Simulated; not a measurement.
# ScAs$_{4}$Ge$_{2}$ as a free-standing sheet: computed properties

ScAs4Ge2:
```yaml
crystal:
  lattice:
    - [3.79375, 0.00000, 0.00000]
    - [-1.89687, 3.28548, 0.00000]
    - [0.00000, 0.00000, 46.00000]
  atoms:
    - { symbol: As, position: [0.33333, 0.66667, 0.39047] }
    - { symbol: Ge, position: [0.66667, 0.33333, 0.41457] }
    - { symbol: As, position: [0.66667, 0.33333, 0.46618] }
    - { symbol: Sc, position: [0.00000, 0.00000, 0.50000] }
    - { symbol: As, position: [0.33333, 0.66667, 0.53382] }
    - { symbol: Ge, position: [0.33333, 0.66667, 0.58543] }
    - { symbol: As, position: [0.66667, 0.33333, 0.60953] }
```
The layer is periodic in x and y and isolated along z.

Method: r²SCAN+D4 in a plane-wave PAW code. Lattice and atoms are relaxed at this level; other levels are named.

**Structure**

```json
{
  "In-plane lattice": "a = 3.794 Å",
  "distance_between_the_outermost_nuclei": "10.08 Å"
}
```

**Electronic structure**

```json
{
 "electronic_character": "metallic",
 "work_function": "5.35 eV",
 "Gap with spin–orbit coupling": "none"
}
```

**Charges**

```json
{
 "bader_charges": "As -0.98 to -0.32, Ge +0.49, Sc +1.61 e"
}
```

Space group P-3m1 (MA2Z4 (octahedral core, outer Z over the far inner Z)-type). The layer was typed in or built on a layer type; whether it exists free-standing was not checked. The cell was relaxed with r²SCAN+D4 under the symmetry of its start; whether a distortion lowers the energy is not shown. The workflow began spin-polarised and lost its moments. The cell computed holds one Sc atom, so antiferromagnetic order between Sc atoms was not within reach. Spin–orbit coupling is left out wherever it is not named.

Potentials: the later of the program's two PAW sets.
